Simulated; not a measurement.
Values for one crystal, relaxed and computed with DFT-PBEsol with PAW potentials; other levels are named.

- Volume per atom = 10.01 Å³
- Band gap = 7.68 eV (direct)
- Bulk modulus (Birch–Murnaghan fit) = 54.3 GPa
- Hill bulk and shear moduli = 54.3 and 19.9 GPa
- Hole effective mass, band 1 of 3 at the edge = 3.9 along [100], 27 along [110], 9.1 along [111] (mₑ)
- Static dielectric constant ε0 (ions relaxed, cell fixed) = 4.41
- Pressure derivative B′ = 4.2

### Question
Pick the material that matches.
A) LiF, zinc blende
B) BN, zinc blende
C) MgF2, rutile
D) CdTe, zinc blende

### Answer
A, LiF, zinc blende

Space group F-43m (zinc blende). The start of the workflow was typed in or built on a structure type; neither database checked (COD, Materials Project) lists it. It is not the phase usual at ambient conditions (space group No. 225). The cell was relaxed with PBEsol under the symmetry of its start; phonons on a q-mesh show no instability.

Potentials: the earlier of the program's two PAW sets. The files were generated under PBE; for other functionals the program regenerates the frozen cores, and for LDA and PBEsol the local potential too.
